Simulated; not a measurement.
A starting guess for YTiGe:

```xyz
6
Lattice="4.0490 0.0000 0.0000 0.0000 4.0490 0.0000 0.0000 0.0000 7.6300" Properties=species:S:1:pos:R:3 pbc="T T T"
Y      2.0245     0.0000     5.0205
Y      0.0000     2.0245     2.6095
Ge     2.0245     0.0000     1.9609
Ge     0.0000     2.0245     5.6691
Ti     0.0000     0.0000     0.0000
Ti     2.0245     2.0245     0.0000
```

**Question.** What pressure and largest force component does the unnamed program at the r²SCAN level (PAW) find here?

**Answer.** 0.3 GPa and 0.69 eV/Å.

**Question.** Cell and atoms are relaxed under the start's symmetry. What changes?

**Answer.** The volume grows by 0.8 % and the energy changes by -14 meV/atom; space group P4/nmm. Structure at the end of this first relaxation, on a coarse k-mesh:
```xyz
6
Lattice="4.0610 0.0000 0.0000 0.0000 4.0610 0.0000 0.0000 0.0000 7.6434" Properties=species:S:1:pos:R:3 pbc="T T T"
Y      2.0305     0.0000     5.0299
Y      0.0000     2.0305     2.6135
Ge     2.0305     0.0000     1.8498
Ge     0.0000     2.0305     5.7936
Ti     0.0000     0.0000     0.0000
Ti     2.0305     2.0305     0.0000
```

The workflow started from an entry of the Crystallography Open Database (COD), which files this formula under 2 space groups. Its standing as an ambient phase is unchecked. The cell was relaxed with r²SCAN under the symmetry of its start; whether a distortion lowers the energy is not shown. The run is not spin-polarised.

Potentials: the later of the program's two PAW sets.
